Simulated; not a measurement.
A diamond polytype of carbon (every atom fourfold bonded, with a long stacking sequence along c; neither graphite nor lonsdaleite) in space group P6_3/mmc (No. 194; Pearson symbol hP36) at seven volumes, plane-wave PAW r²SCAN, shape and atoms relaxed at each. One row is withheld.

| V (Å³/atom) | P (GPa) | gap on the k-mesh (eV) |
|---|---|---|
| 5.135 | 50.45 | 4.70 |
| 5.304 | 31.22 | 4.62 |
| 5.473 | 14.52 | 4.55 |
| 5.642 | 0.00 | 4.47 |
| 5.812 | ? | ? |
| 5.981 | -23.59 | 4.34 |
| 6.150 | -33.12 | 4.27 |

Question: Fit the shown pressures and predict the withheld one.

Answer: P = (3/2)B₀(x^(7/2) − x^(5/2))[1 + (3/4)(B′ − 4)(x − 1)] with x = (V₀/V)^(2/3). Least squares on the six rows gives V₀ = 5.642 Å³/atom, B₀ = 451 GPa, B′ = 3.68. At V = 5.812, x = 0.9804 and P = -12.68 GPa. The run itself gave -12.62 GPa.

Question: Do the same for the gap.

Answer: A parabola in y = ln(V/V₀) gives E_g = 4.47 + (-2.4)y + (0)y² eV; at y = 0.0297 that is 4.40 eV. The run gave 4.40 eV.

The start of the workflow was typed in or built on a structure type. Its sites differ from those of the usual phase in this space group: another stacking or structure type. The r²SCAN relaxation kept the symmetry of its start; whether a distortion lowers the energy is not shown.

Potentials: the later of the program's two PAW sets.
